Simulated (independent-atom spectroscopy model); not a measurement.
# Photoelectron survey of Mn₂B

Material: Mn₂B, density 7.188 g/cm³ (from a cell in the Crystallography Open Database). Simulated survey. Each area is atoms × Dirac-Hartree-Slater cross section × dipole angular factor (unpolarised light) × TPP-2M mean free path, with flat transmission and tabulated elemental binding energies, so there are no chemical shifts. The TPP-2M gap parameter is set to 0, which shortens the paths if the solid is an insulator. At this photon energy non-dipole terms are ignored and TPP-2M is extrapolated. Listed are full shells bound by more than 14 eV, with kinetic energy above 150 eV and area above 1 % of the strongest (a doublet is listed only if both partners pass the cuts on binding and kinetic energy, and then whole if its stronger partner passes 1 %); Auger lines and the 2s levels of N, O and F are left out, and shallow levels are bands in real solids.

Conditions: photon energy 9251.7 eV, 54.7° between source and analyser.

Peaks as binding energy (eV) (assignment, relative intensity): 47.2 (Mn 3p, 1.4), 82.3 (Mn 3s, 2.8), 638.7 (Mn 2p3/2, 6.7), 649.9 (Mn 2p1/2, 3.6), 769.1 (Mn 2s, 18.4), 6539.0 (Mn 1s, 100.0).

No peak is listed for B: its lines are not excited, lie outside the range or fall under the cut.
